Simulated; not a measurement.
InGaP₂:
```cif
data_Ga3In3P6
_chemical_formula_sum 'In3 Ga3 P6'
_space_group_name_H-M_alt 'R3m :H'
_space_group_IT_number 160
_space_group_name_Hall 'R 3 -2"'
_cell_length_a 4.01376
_cell_length_b 4.01376
_cell_length_c 19.76248
_cell_angle_alpha 90.000
_cell_angle_beta 90.000
_cell_angle_gamma 120.000
loop_
_atom_site_label
_atom_site_type_symbol
_atom_site_symmetry_multiplicity
_atom_site_Wyckoff_symbol
_atom_site_fract_x
_atom_site_fract_y
_atom_site_fract_z
_atom_site_occupancy
In1 In 3 a 0.00000 0.00000 0.50060 1
Ga1 Ga 3 a 0.00000 0.00000 0.00024 1
P1 P 3 a 0.00000 0.00000 0.11930 1
P2 P 3 a 0.00000 0.00000 0.62985 1
```
(The calculation used a cell of 4 atoms; values per cell refer to that cell.)

Relaxed at zero pressure with plane-wave PAW r²SCAN.

Problem. The volume is raised by 3 % and shape and atoms relax at that volume. What pressure results, and how do the axes share the change?

Solution. -2.1 GPa; a 1.0 %, b 1.0 %, c 0.9 %; the energy rises by 5 meV/atom.

Problem. The gap sampled on the k-mesh is 1.09 eV before. And after?

Solution. 0.94 eV.

Problem. Give the new structure.

Solution. 
Space group R3m, hexagonal axes (No. 160); a = 4.0551 Å, b = 4.0551 Å, c = 19.9423 Å, α = 90.00°, β = 90.00°, γ = 120.00°

```
atom  site  symmetry       x       y       z
----  ----  --------  ------  ------  ------
In      3a        3m  0.0000  0.0000  0.5004
Ga      3a        3m  0.0000  0.0000  0.0004
P       3a        3m  0.0000  0.0000  0.1195
P       3a        3m  0.0000  0.0000  0.6298
```

The phase is kept; no other phase was compared at this pressure.

The workflow started from a Materials Project entry (that database holds measured and hypothetical structures alike); the Crystallography Open Database copy checked does not list it. With In and Ga taken as one species the cell has the higher symmetry F-43m, so it may be an ordered model of a mixed-site phase. Its standing as an ambient phase is unchecked. The r²SCAN relaxation kept the symmetry of its start; of distortions, only those at the zone centre were tested. Scalar-relativistic: spin–orbit coupling is off unless named, which matters more the heavier the elements.

Potentials: the later of the program's two PAW sets.
